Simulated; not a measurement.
## RaSi2 in the AlB2-type structure

Method: PBEsol, scalar-relativistic; no spin polarisation; PAW, 600 eV, Γ-centred 8×8×6 mesh, 0.05 eV Gaussian smearing; PAW files: the program's generated set soft_2.

```yaml
crystal:
  lattice:
    - [4.10970, 0.00000, 0.00000]
    - [-2.05485, 3.55910, 0.00000]
    - [0.00000, 0.00000, 5.26834]
  atoms:
    - { symbol: Ra, position: [0.00000, 0.00000, 0.00000] }
    - { symbol: Si, position: [0.33333, 0.66667, 0.50000] }
    - { symbol: Si, position: [0.66667, 0.33333, 0.50000] }
```

The start was a prototype's sites filled with these elements, not a measured cell.

The run above is the reference. The same cell was run again with other input settings; several of them aren't fit for production, so the rows show the settings' effect and aren't properties of the material.

```tsv
keys changed	outcome	ΔE (meV/atom)	P (GPa)	gap on the mesh (eV)	cell moment (μB)	largest force component (eV/Å)	SCF iterations	rough core-seconds	new warnings
none (reference)	converged	0.0	0.0	metal	–	0.000	–	–	–
scf.lower_state_search: "full"; hamiltonian.dispersion: "d3bjatm"	converged	–	-2.0	metal	–	0.000	9	140	–
basis.ecutwfc: 600 → "29.4 Ry"	converged	1.6	0.0	metal	–	0.000	7	4	cutoff below recommended
hamiltonian.pseudopotentials: {"kind": "nc"}; scf.n_extra_bands: 32	refused	–	–	–	–	–	0	0.1	–
scf.n_extra_bands: 4	converged	0.0	0.0	metal	–	0.000	7	6	–
basis.ecutrho_ratio: 5 → 9	converged	0.0	0.0	metal	–	0.000	7	6	–
```

ΔE is the energy with the smearing extrapolated to zero. It is left out where the change alters the Hamiltonian or the spin treatment. The varied runs start from atomic densities (corrected by the program's trained start where that serves), with the default search for lower states unless a row changes it.

Question: What happens with these changes: hamiltonian.xc: "pbesol" → "r2scan"?

Answer: outcome converged, P (GPa) 2.3, gap on the mesh (eV) metal, largest force component (eV/Å) 0.000, SCF iterations 8, rough core-seconds 12.

The pair part of a dispersion correction pulls inward (a three-body part mostly pushes out), and in metals and ionic crystals with large ions it often overbinds.

Of the reference: These numbers lack spin–orbit coupling.

Hardware for the timed runs behind this: 4 threads of Arm Neoverse V2. The hosts were shared, and the program was a development build.
